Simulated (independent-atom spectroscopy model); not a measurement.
Model calculation of the refractive index n = 1 − δ + i β from Henke atomic scattering factors, independent atoms; the tables cover 30 eV to 30 keV.

The intended calculation: ClF₅, density 2.619 g/cm³, photon energy 1253.6 eV.

Problem. This was typed. What does the program do?

```yaml
formula: ClF5
density: -2.619   # g/cm3
photon_energy: 1253.6   # eV
```

Solution. It refuses the input: density must be positive. The density has a minus sign. The sound input gives δ = 3.305e-04 and β = 5.647e-05.
